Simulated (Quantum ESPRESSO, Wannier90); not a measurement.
CsSbF₆ (R-3): Wannier90 run

Cell from Materials Project (mp-9636), symmetrised, no further relaxation. COD (Crystallography Open Database) has an entry of this formula and space group (matched by these alone). Method: PBEsol plane waves in Quantum ESPRESSO 7.5 (PseudoDojo norm-conserving files, 68 Ry, no spin polarisation, no spin-orbit coupling), Bloch states on a 4×4×4 mesh through Γ, Wannier90 4.0.1. Density: 6×6×6 mesh, cold smearing 0.01 Ry. Spin-orbit coupling is left out although heavy elements are present.

```
begin unit_cell_cart
ang
    3.9135150398    2.2594689617    2.6796430000
   -3.9135150398    2.2594689617    2.6796430000
    0.0000000000   -4.5189379234    2.6796430000
end unit_cell_cart
mp_grid = 4 4 4
```

Which shells of neighbouring k-points and which b-vectors and weights does Wannier90 pick for this cell and mesh?


```
 *---------------------------------- K-MESH ----------------------------------*
 +----------------------------------------------------------------------------+
 |                    Distance to Nearest-Neighbour Shells                    |
 |                    ------------------------------------                    |
 |          Shell             Distance (Ang^-1)          Multiplicity         |
 |          -----             -----------------          ------------         |
 |             1                   0.303120                      6            |
 |             2                   0.401377                      6            |
 |             3                   0.454339                      6            |
 |             4                   0.502977                      6            |
 |             5                   0.586196                      2            |
 |             6                   0.606241                      6            |
 |             7                   0.643498                     12            |
 |             8                   0.695206                      6            |
       ... (lines left out)
 +----------------------------------------------------------------------------+
 | The b-vectors are chosen automatically                                     |
 | The following shells are used:                       1,  2                 |
 +----------------------------------------------------------------------------+
 |                        Shell   # Nearest-Neighbours                        |
 |                        -----   --------------------                        |
 |                          1               6                                 |
 |                          2               6                                 |
 +----------------------------------------------------------------------------+
 | Completeness relation is fully satisfied [Eq. (B1), PRB 56, 12847 (1997)]  |
 +----------------------------------------------------------------------------+
 |                  b_k Vectors (Ang^-1) and Weights (Ang^2)                  |
 |                  ----------------------------------------                  |
 |            No.         b_k(x)      b_k(y)      b_k(z)        w_b           |
 |            ---        --------------------------------     --------        |
 |             1         0.000000   -0.231735    0.195399     4.365212        |
 |             2        -0.200689    0.115868    0.195399     4.365212        |
 |             3         0.200689    0.115868    0.195399     4.365212        |
 |             4         0.000000    0.231735   -0.195399     4.365212        |
 |             5         0.200689   -0.115868   -0.195399     4.365212        |
 |             6        -0.200689   -0.115868   -0.195399     4.365212        |
 |             7        -0.200689    0.347603    0.000000     0.613989        |
 |             8         0.200689    0.347603    0.000000     0.613989        |
 |             9         0.200689   -0.347603    0.000000     0.613989        |
 |            10         0.401377    0.000000    0.000000     0.613989        |
 |            11        -0.200689   -0.347603    0.000000     0.613989        |
 |            12        -0.401377    0.000000    0.000000     0.613989        |
```
